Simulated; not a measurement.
Question: Free-standing sheets of AgI, flat honeycomb layer and LiF, flat honeycomb layer are relaxed with PBE (plane waves, PAW). Aligned at the vacuum level, what band offsets and what type of junction result?

Answer: AgI: VBM -5.54, CBM -3.84 eV; LiF: VBM -7.87, CBM -1.12 eV. Valence offset 2.33 eV (AgI higher), conduction offset 2.72 eV (AgI lower): type I (straddling).

Mismatch of the primitive lattice constants: 4.786 against 3.120 Å, 53.4 %.

Natural alignment of Kohn–Sham levels: no interface dipole, strain or quasiparticle shift.

All cells were relaxed under the symmetry of their starts (and spin orders); stability against distortions was not tested throughout. Rows with no word on spin ran without spin polarisation. Scalar-relativistic: spin–orbit coupling is off unless named, which matters more the heavier the elements. Constructed layers (a layer type filled with these elements): AgI, flat honeycomb layer; LiF, flat honeycomb layer.

Potentials: the later of the program's two PAW sets.

Edges and masses are those of Kohn–Sham bands, whose gap is no quasiparticle gap.
